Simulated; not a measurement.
Mo2CTe2:
```yaml
crystal:
  lattice:
    - [3.25963, 0.00000, 0.00000]
    - [-1.62981, 2.82292, 0.00000]
    - [0.00000, 0.00000, 39.00000]
  atoms:
    - { symbol: Te, position: [0.00000, 0.00000, 0.41888] }
    - { symbol: Mo, position: [0.66667, 0.33333, 0.47028] }
    - { symbol: C, position: [0.00000, 0.00000, 0.50000] }
    - { symbol: Mo, position: [0.33333, 0.66667, 0.52972] }
    - { symbol: Te, position: [0.00000, 0.00000, 0.58112] }
```
Free-standing layer in the xy plane with vacuum along z and no interaction between images.

Relaxed with r²SCAN+D4. Special points in fractions of this cell's reciprocal vectors: Γ (0.000, 0.000, 0.000); M (0.500, 0.000, 0.000); K (0.333, 0.333, 0.000).

Problem. List the band energies nearest the Fermi level at these points for r²SCAN+D4 (plane waves, PAW).

Solution. In eV from the Fermi level; about four levels below and three above (degenerate sets whole), none deeper than 8.9 eV; points with the same levels are listed once.

```csv
k,below,above
Γ,-0.70 -0.70 -0.57 -0.57,2.31 3.27 3.27
M,-2.83 -2.81 -1.84 -1.06,0.63 1.09 1.10
K,-3.83 -2.59 -1.44 -1.44,0.69 0.69 1.79
```

Space group P-3m1 (M2XT2 MXene (hcp sites)-type). The layer was typed in or built on a layer type; whether it exists free-standing was not checked. Symmetry was held in the r²SCAN+D4 relaxation; whether a distortion lowers the energy is not shown. No spin polarisation was allowed. Spin–orbit coupling is left out wherever it is not named.

Potentials: the later of the program's two PAW sets.
